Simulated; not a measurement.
## Is this Mg3NiSe4 stable against decomposition?

Level of theory: DFT PBE, scalar-relativistic, plane waves, PAW. All cells share a 420 eV cutoff and Γ-centred k meshes spaced at most about 0.3 Å⁻¹ (about 0.25 or finer for metals, 2π included). Spin is collinear in cells that carry moments; the others ran without spin or lost their moments.

Formation energies are uncorrected and refer to the elements' standard structures at the same level.

These are static total energies at zero pressure. No Hubbard U is applied to the 3d shell of Ni. The reference form of Se is held partly by dispersion forces, which this level lacks. The magnetic state reached may not be the lowest.

The competitors are the elements and 8 reference phases of this chemical system (from databases or known types, among them MgSe, MgSe2, Ni3Se2, Ni3Se4, NiSe, NiSe2), relaxed at the same level; some compounds that the Crystallography Open Database lists aren't among them, so the margin is a lower bound.

The candidate was reached from: Mg and Ni ordered on nickel arsenide sites.

```
Mg Ni Se
1.0
     3.84151    0.00000    0.00000
    -1.92076    3.32685    0.00000
     0.00000    0.00000   12.40836
Mg Ni Se
3 1 4
Direct
  0.00000 0.00000 0.73893
  0.00000 0.00000 0.26107
  0.00000 0.00000 0.00000
  0.00000 0.00000 0.50000
  0.33333 0.66667 0.86942
  0.66667 0.33333 0.13058
  0.33333 0.66667 0.39248
  0.66667 0.33333 0.60752
```

Question: Is it stable, and against what?

Answer: Not stable. Its formation energy is -0.907 eV/atom. The lowest competing mixture at this composition is this:

| phase | space group | source | share of atoms | ΔE_f (eV/atom) |
| --- | --- | --- | --- | --- |
| MgSe | P6_3mc (No. 186) | Materials Project | 0.7500 | -1.261 |
| Ni3Se2 | R32 (No. 155) | COD | 0.1042 | -0.263 |
| Ni3Se4 | Fd-3m (No. 227) | Materials Project | 0.1458 | -0.307 |

The mixture lies at -1.018 eV/atom, and the candidate lies at least 111 meV/atom above it. The candidate matches no cell in the subsets of the Crystallography Open Database and the Materials Project at hand. Whether it is a true minimum wasn't tested by phonons. It carries parallel moments up to 1.2 μB.
